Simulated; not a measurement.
ZrS$_{2}$ (CdI2 type)

```
ZrS2
1.0
    3.63510     0.00000     0.00000
   -1.81755     3.14809     0.00000
    0.00000     0.00000     5.71982
Zr S
1 2
Direct
  0.00000   0.00000   0.00000
  0.33333   0.66667   0.25534
  0.66667   0.33333   0.74466
```

In each cell atom 1 (Zr, nearest neighbour S at 2.557 Å; its periodic images, 3.6 Å or more away, move with it) moves by s·(0.707, 0.707, 0.000) (along Cartesian [110]), the rest being held.

These are PBE-D3(BJ) (plane waves to 420 eV, PAW, scalar-relativistic) values and carry that method's errors. k mesh 8×8×5 (Γ-centred), Fermi-Dirac smearing 0.05 eV. Energies are smeared free energies. The PAW data are the program's earlier set. ZrS2 is run without spin polarisation. ZrS2 was relaxed with its symmetry unable to fall. ΔE is measured from the undisplaced structure.

```csv
s (Å),ΔE (meV/cell)
-0.260,152.2
-0.208,89.3
-0.156,withheld
-0.104,19.2
-0.052,4.6
0.000,0.0
0.052,4.6
0.104,19.2
0.156,withheld
0.208,89.3
0.260,152.2
```

Question: Fit an even polynomial form (powers 2, 4, 6) to the given rows and predict ΔE at s = -0.156.

Answer: Least squares on the 9 given rows: ΔE = (1670)·s² + (10020)·s⁴ + (-20950)·s⁶, in meV/cell with s in Å; root-mean-square residual 0.01 meV/cell. At -0.156 the fit gives 46.3 meV/cell; the calculation gives 46.3 meV/cell, the same to the digits shown. The quadratic term alone would give 40.6 meV/cell.

(A displaced cell: forces are minus the slopes of the energy, force constants its curvatures, and phonons follow from these.)
